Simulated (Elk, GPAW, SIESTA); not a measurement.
PBEsol equilibrium volume of 10 crystals in 3 set-ups

The same calculation (PBEsol, Γ-centred k mesh with a spacing near 0.25 Å⁻¹, Fermi-Dirac smearing of 0.05 eV, no spin-orbit coupling) was run on each cell with:

- A: GPAW, PAW data sets generated for this functional, cutoffs 600 to 800 eV
- B: Elk, APW+lo, large basis, all-electron
- C: SIESTA, PseudoDojo 0.4 standard (PBEsol files), converted to PSML, in atomic orbitals (DZP)

Volumes are energy minima over scaled cells at fixed shape and fractions. Among the elements in a form other than the usual one at room conditions: Ge, In. Not every cell is the stable form of its formula. Spin polarisation and spin-orbit coupling are off unless named.

```tsv
crystal	A (Å³/atom)	B (Å³/atom)	C (Å³/atom)
PbO2 (Fm-3m)	12.510	12.634	13.035
RhPd (R-3m, 2 atoms)	14.100	14.018	?
TiSi (Amm2, 2 atoms)	14.294	14.219	14.271
BiTeBr (P3m1, 3 atoms)	35.474	35.573	36.203
Ge (Cmcm, 2 atoms)	18.305	18.380	18.657
MoPd (P-6m2, 2 atoms)	14.737	14.739	14.833
MoRh (P-6m2, 2 atoms)	14.340	14.306	?
TiPd (Pm-3m)	15.436	15.378	?
PdTe (P6_3/mmc, 4 atoms)	20.969	21.043	21.466
In (P6_3/mmc, 2 atoms)	25.463	25.630	25.916
```

Task: Estimate what C gave in the places left open.

Result: In the rows shown C lies +1.51 % from the all-electron result in the median. The runs gave RhPd 14.147 Å³/atom (+0.92 %); MoRh 14.482 Å³/atom (+1.23 %); TiPd 15.401 Å³/atom (+0.15 %). The figures use the values as printed, and the reference carries errors of its own.

Run times: PBEsol equation of state in GPAW (10 runs, 2 to 4 atoms), 2.5 to 9.1 min each on 1 to 4 threads or MPI ranks. The hosts were shared, so the times are rough.
